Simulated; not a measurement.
Data:

HgSe:
```cif
data_Hg4Se4
_chemical_formula_sum 'Se4 Hg4'
_space_group_name_H-M_alt 'F-43m'
_space_group_IT_number 216
_space_group_name_Hall 'F -4 2 3'
_cell_length_a 6.18322
_cell_length_b 6.18322
_cell_length_c 6.18322
_cell_angle_alpha 90.000
_cell_angle_beta 90.000
_cell_angle_gamma 90.000
loop_
_atom_site_label
_atom_site_type_symbol
_atom_site_symmetry_multiplicity
_atom_site_Wyckoff_symbol
_atom_site_fract_x
_atom_site_fract_y
_atom_site_fract_z
_atom_site_occupancy
Se1 Se 4 c 0.25000 0.25000 0.25000 1
Hg1 Hg 4 a 0.00000 0.00000 0.00000 1
```
(The calculation used a cell of 2 atoms; values per cell refer to that cell.)

This is the r²SCAN-relaxed structure.

Problem. All from DFT-r²SCAN with PAW potentials, unless another level is named. Predict the Hill bulk and shear moduli.

Solution. 50.1 and 13.6 GPa.

Problem. Predict the highest zone-centre frequency.

Solution. 116 cm^-1.

Problem. What about the elastic constants (relaxed ions, GPa)?

Solution. C11 = 59.5, C12 = 45.4, C44 = 21.1.

Symmetry was held in the r²SCAN relaxation; of distortions, only those at the zone centre were tested. As this level gives no gap, shear constants depend on the k-mesh and smearing (Fermi–Dirac, 0.1 eV here). As this level gives no gap, phonon frequencies hold no LO–TO term and depend on the k-mesh and smearing (Fermi–Dirac, 0.1 eV here). Spin–orbit coupling is left out wherever it is not named.

Potentials: the later of the program's two PAW sets.
